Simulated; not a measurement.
## GaPt and its competing phases

Level of theory: DFT PBE, scalar-relativistic, plane waves, PAW. All cells share a 420 eV cutoff and Γ-centred k meshes spaced at most about 0.3 Å⁻¹ (about 0.25 or finer for metals, 2π included). No spin polarisation.

Formation energies are uncorrected and refer to the elements' standard structures at the same level.

All energies are static (0 K, no zero-point motion). Spin–orbit coupling, which can matter for Pt, is left out.

The competitors are the elements and 8 reference phases of this chemical system (from databases or known types: Ga2Pt, Ga3Pt2, Ga3Pt5, Ga5Pt, Ga7Pt3, GaPt, GaPt2, GaPt3), relaxed at the same level; other known phases may be missing.

The candidate was reached from: random cell.

```
CELL_PARAMETERS angstrom
4.59432 0.00000 0.00000
-2.29716 3.97880 0.00000
0.00000 0.00000 4.89759
ATOMIC_POSITIONS crystal
Ga 0.33333 0.66667 0.00000
Ga 0.66667 0.33333 0.00000
Pt 0.33333 0.66667 0.50000
Pt 0.66667 0.33333 0.50000
```

Task: Where does it stand against these competitors?

Result: Not the lowest form: another structure of the same formula lies lower. Its formation energy is 0.160 eV/atom. The lowest competing phase at this composition is this:

```json
{"phase": "GaPt", "space group": "P2_13 (No. 198)", "source": "Materials Project", "share of atoms": "1.0000", "ΔE_f (eV/atom)": "-0.622"}
```

The candidate lies 0.78 eV/atom above this phase. The candidate matches no cell in the subsets of the Crystallography Open Database and the Materials Project at hand. The margin is far too high for a likely synthesis.
